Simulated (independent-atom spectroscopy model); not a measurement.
# CeMgSn: ion backscattering

Material: CeMgSn, density 5.681 g/cm³ (from a DFT-relaxed cell). Simulated ion backscattering from a thin film (Rutherford cross sections with L'Ecuyer screening, mean atomic weights, no energy loss or resonances); ideal resolution, and atoms about as light as the ion give no peak.

Conditions: 2 MeV ⁴He ions, scattering angle 120°.

```tsv
energy (keV)	assignment	relative intensity	kinematic factor	cross section (b/sr)
1214	Mg	4.2	0.6070	0.321
1808	Sn	74.4	0.9038	5.70
1836	Ce	100.0	0.9178	7.66
```

Task: How do the shares of the listed intensity compare with the atomic fractions?

Result: Ce: 56.0 % of the intensity, 33.3 % of the atoms; Sn: 41.7 % of the intensity, 33.3 % of the atoms; Mg: 2.3 % of the intensity, 33.3 % of the atoms. The Rutherford cross section grows roughly as Z².
